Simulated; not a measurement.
Input and command of a calculation (plane waves; scalar-relativistic PAW potentials unless the input names others):

```yaml
crystal:
  lattice:
    - [1.98598097, 0.0, 0.0]
    - [-0.99299049, 1.71990998, 0.0]
    - [0.0, 0.0, 3.98918229]
  atoms:
    - { symbol: Si, position: [0.6666666667, 0.3333333333, 0.5178780106] }
    - { symbol: Si, position: [0.3333333333, 0.6666666667, 1.0178780106] }
    - { symbol: "N", position: [0.6666666667, 0.3333333333, 0.8621219894] }
    - { symbol: "N", position: [0.3333333333, 0.6666666667, 0.3621219894] }
basis:
  ecutwfc: 420
kpoints:
  mp_grid: { grid: [18, 18, 8] }
hamiltonian:
  xc: pbe
scf:
  occupations: { method: gaussian, width: 0.1 }
  max_iter: 80
output:
  forces: true
  eigenvalues: true
  stress: true
relax:
  adjacent_minimum: "off"
  f_tol: 0.01
  max_steps: 60
  cell: { stress_tol: 0.1 }
```

```bash
dft run input.yaml --threads 2 --pin off --max-ram 5120MiB --backend cpu --events-out ev --progress --plain --runs-dir out
```

Abridged log:
```
The last accepted step is kept in <dir> (removed where the run ends without a failure and the disk answers)
Pseudopotentials: kind: paw
Pseudopotential: Si, paw, valence charge 4, recommended cutoff 420 eV (normal)
Pseudopotential: N, paw, valence charge 5, recommended cutoff 420 eV (normal)
Functional definition: PBE
Crystal: 4 atoms, lattice volume = 13.626 Å³
Basis set: ecut = 420 eV, 271 PW (Γ), exchange–correlation on 30×30×54 points (8 copies of the dense FFT grid, shifted against one another)
Bands: 13, of which v1, the nominal top of the filled ones, is band 9 counted from 1 (8 counted from 0)
Symmetry: 12 space group operations
Space group: P63mc (ITA 186), of the structure as read, at distance tolerance 2.4e-5 Å
k-points: 185 of 2592 (time reversal used)
Initial density: superposition of atomic densities (neutral atoms: chi_scale 0, normalization atom), corrected by the library's trained network
Initial wavefunctions: pseudopotential atomic-orbital guess
Functional: x = pbe(κ = 0.804, μ = 0.21951497), c = pbe(β = 0.06672455)
SCF iter   1: F=—  HF=-1984.769484 eV  |F-HF|=—  |Δ(HF+E_count)|=         —  Δρ=2.96e-1  dr2=6.20e0  ethr=1.77e-3  ⟨swp⟩=8.0  Hψ=20294  notcnv=0
SCF iter   2: F=—  HF=-1982.654899 eV  |F-HF|=—  |Δ(HF+E_count)|=    2.11e0  Δρ=9.67e-2  dr2=5.85e-1  ethr=1.77e-3  ⟨swp⟩=4.0  Hψ=7309  notcnv=0  defer=70
SCF iter   3: F=—  HF=-1982.508283 eV  |F-HF|=—  |Δ(HF+E_count)|=   1.47e-1  Δρ=1.49e-2  dr2=9.38e-3  ethr=1.77e-3  ⟨swp⟩=3.3  Hψ=5528  notcnv=0  defer=54
SCF iter   4: F=—  HF=-1982.510699 eV  |F-HF|=—  |Δ(HF+E_count)|=   2.42e-3  Δρ=1.20e-3  dr2=4.57e-5  ethr=5.21e-5  ⟨swp⟩=2.5  Hψ=4426  notcnv=0  defer=52
SCF iter   5: F=—  HF=-1982.510783 eV  |F-HF|=—  |Δ(HF+E_count)|=   8.42e-5  Δρ=1.46e-4  dr2=1.43e-6  ethr=2.54e-7  ⟨swp⟩=3.0  Hψ=4337  notcnv=0  defer=52
SCF iter   6: F=-1982.510783 eV  HF=-1982.510783 eV  |F-HF|=3.45e-8  |Δ(HF+E_count)|=   3.49e-8  Δρ=2.52e-5  dr2=4.32e-8  ethr=5.56e-10  ⟨swp⟩=13.2  Hψ=19210  notcnv=0
SCF 1 converged in 6 iterations: F = -1982.510783 eV  dr2 = 4.32e-8
  Residual-converged pass: ⟨swp⟩=1.0  Hψ=3158  notcnv=0  max |occ|·‖R‖ = 4.7e-6 eV (tolerance 6.7e-6 eV) dr2=4.32e-8  dr2_onsite=4.65e-9  max |Δocc| = 2.4e-8
relax step   1: F+E_penalty+E_count = -1982.51078282 eV  Δ(F+E_penalty+E_count) = +0.000e0 eV  max|allowed force component| = 1.853e1 eV/Å  Δτ_max = 0.0000 Å  P = +1698.776 GPa  Ω = 13.626 Å³  (6 SCF iters, dr2 threshold 1.00e-7 eV, accepted)
Crystal: 4 atoms, lattice volume = 15.554 Å³
Basis set: ecut = 420 eV, 313 PW (Γ), exchange–correlation on 30×30×54 points (8 copies of the dense FFT grid, shifted against one another)
Initial density: handed on by an earlier stage of this run
Initial wavefunctions: those handed on with the density
SCF iter   1: F=—  HF=-2000.321268 eV  |F-HF|=—  |Δ(HF+E_count)|=         —  Δρ=1.06e-1  dr2=1.15e0  ethr=3.10e-3  ⟨swp⟩=6.5  Hψ=15903  notcnv=0
SCF iter   2: F=—  HF=-1999.854665 eV  |F-HF|=—  |Δ(HF+E_count)|=   4.67e-1  Δρ=2.45e-2  dr2=5.67e-2  ethr=3.10e-3  ⟨swp⟩=2.7  Hψ=6130  notcnv=0  defer=50
   ...
SCF iter   5: F=-2039.733766 eV  HF=-2039.733766 eV  |F-HF|=9.09e-13  |Δ(HF+E_count)|=  5.02e-11  Δρ=1.58e-7  dr2=6.56e-12  ethr=1.00e-12  ⟨swp⟩=2.0  Hψ=4075  notcnv=0
SCF iter   6: F=-2039.733766 eV  HF=-2039.733766 eV  |F-HF|=9.09e-13  |Δ(HF+E_count)|=    0.00e0  Δρ=2.28e-8  dr2=9.27e-14  ethr=1.00e-12  ⟨swp⟩=1.0  Hψ=5550  notcnv=0
SCF 20 converged in 6 iterations: F = -2039.733766 eV  dr2 = 9.27e-14
relax step  20: F+E_penalty+E_count = -2039.73376619 eV  Δ(F+E_penalty+E_count) = +9.425e-5 eV  max|allowed force component| = 7.563e-4 eV/Å  Δτ_max = 0.0003 Å  P = +0.018 GPa  Ω = 39.590 Å³  energy of the carried Pulay correction = -9.679e-4 eV  (6 SCF iters, dr2 threshold 4.76e-8 eV, accepted)
SCF iter   1: F=—  HF=-2039.734713 eV  |F-HF|=—  |Δ(HF+E_count)|=         —  Δρ=4.69e-5  dr2=1.26e-7  ethr=3.39e-8  ⟨swp⟩=3.2  Hψ=22152  notcnv=0
SCF iter   2: F=—  HF=-2039.734738 eV  |F-HF|=—  |Δ(HF+E_count)|=   2.47e-5  Δρ=2.22e-5  dr2=2.15e-8  ethr=7.02e-10  ⟨swp⟩=2.0  Hψ=4076  notcnv=0
SCF iter   3: F=—  HF=-2039.734738 eV  |F-HF|=—  |Δ(HF+E_count)|=   1.61e-7  Δρ=4.99e-6  dr2=1.19e-9  ethr=1.20e-10  ⟨swp⟩=2.8  Hψ=4461  notcnv=0
SCF iter   4: F=-2039.734738 eV  HF=-2039.734738 eV  |F-HF|=2.05e-11  |Δ(HF+E_count)|=   8.45e-9  Δρ=4.29e-7  dr2=2.60e-11  ethr=6.61e-12  ⟨swp⟩=2.0  Hψ=4071  notcnv=0
SCF iter   5: F=-2039.734738 eV  HF=-2039.734738 eV  |F-HF|=4.55e-13  |Δ(HF+E_count)|=  2.46e-11  Δρ=4.04e-8  dr2=2.53e-13  ethr=1.00e-12  ⟨swp⟩=1.0  Hψ=2405  notcnv=0
SCF iter   6: F=-2039.734738 eV  HF=-2039.734738 eV  |F-HF|=6.82e-13  |Δ(HF+E_count)|=  9.09e-13  Δρ=8.45e-9  dr2=1.51e-14  ethr=1.00e-12  ⟨swp⟩=2.0  Hψ=6542  notcnv=0
SCF 21 converged in 6 iterations: F = -2039.734738 eV  dr2 = 1.51e-14
SCF converged after 6 iterations
Free energy (F): -2039.734738 eV
Harris-Foulkes:  -2039.734738 eV  (|F-HF|=6.82e-13)
Internal energy: -2039.728591 eV  (E = F + TS)
E sigma→0 (E₀):  -2039.731664 eV
Entropy (-TS):   -0.006147 eV (-1.537 meV/atom)
Fermi energy:    12.453343 eV
--- Forces (eV/Å), atoms counted from 1 ---
  atom   1  Si     0.00000000     0.00000000     0.00089113
  atom   2  Si     0.00000000     0.00000000     0.00089113
  atom   3  N      0.00000000     0.00000000    -0.00089180
  atom   4  N      0.00000000     0.00000000    -0.00089180
--- Stress (GPa, compression-positive) ---
        0.024858       0.000000       0.000000
        0.000000       0.024858       0.000000
        0.000000       0.000000       0.021552
  P = ⅓ Tr σ = 0.0238 GPa (0.238 kbar)
--- Relaxed structure (18 steps of the walk, 18 accepted, 3 SCFs on fresh bases) ---
  F+E_penalty+E_count = -2039.73473768 eV   max|allowed force component| = 8.915e-4 eV/Å   (the final SCF, on the basis selected at the relaxed cell)
  cell:  # Å, volume = 39.5903 Å³
    - [2.83696975, 4.12371837e-9, 0.0]
    - [-1.41848488, 2.45688787, 0.0]
    - [0.0, 0.0, 5.67999982]
  atoms:
    - { symbol: Si, position: [0.66666666, 0.33333333, 0.51830885] }
    - { symbol: Si, position: [0.33333333, 0.66666666, 1.01830885] }
    - { symbol: N, position: [0.66666666, 0.33333333, 0.86169114] }
    - { symbol: N, position: [0.33333333, 0.66666666, 0.36169114] }
```

One setting here is unusual or wrong in general: a lattice far too small (lattice vectors times 0.700). For this cell it did little harm to the result, because the relaxation undid it: the run converged in 127 SCF iterations over all its steps (reference: 52) with an energy at zero smearing within 0.01 meV/atom of the reference's, a relaxed volume of 9.90 Å³/atom, pressure 0.02 GPa, largest force 0.001 eV/Å, no gap on the mesh. A reference run of the cell with lattice vectors 2.8371 0.0000 0.0000; -1.4186 2.4570 0.0000; 0.0000 0.0000 5.6988 Å and the atoms in their places converged, and the end of its own relaxation has a relaxed volume of 9.90 Å³/atom, pressure 0.00 GPa, largest force 0.000 eV/Å, no gap on the mesh.

It took 2.8 min on 2 threads of Intel(R) Xeon(R) Processor @ 2.50GHz (Skylake/Cascade Lake) (shared host), peak memory 0.44 GiB.